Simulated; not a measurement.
Here is the system:

CsPbCl₃:
Space group Pm-3m (No. 221); a = 5.671 Å, b = 5.671 Å, c = 5.671 Å, α = 90.00°, β = 90.00°, γ = 90.00°

| atom | site | symmetry | x | y | z |
|---|---|---|---|---|---|
| Cs | 1a | m-3m | 0.0000 | 0.0000 | 0.0000 |
| Pb | 1b | m-3m | 0.5000 | 0.5000 | 0.5000 |
| Cl | 3c | 4/mm.m | 0.0000 | 0.5000 | 0.5000 |

This is the r²SCAN-relaxed structure.

All from r²SCAN in a plane-wave PAW code, unless another level is named. Estimate the Bader charges.

Cs +0.91, Pb +1.32, Cl -0.74 e.

This is a known high-temperature phase of the composition, computed here at zero pressure and temperature. The cell was relaxed with r²SCAN under the symmetry of its start; its stability against distortions is not shown here. Scalar-relativistic: spin–orbit coupling is off unless named, which matters more the heavier the elements.

Potentials: the later of the program's two PAW sets.
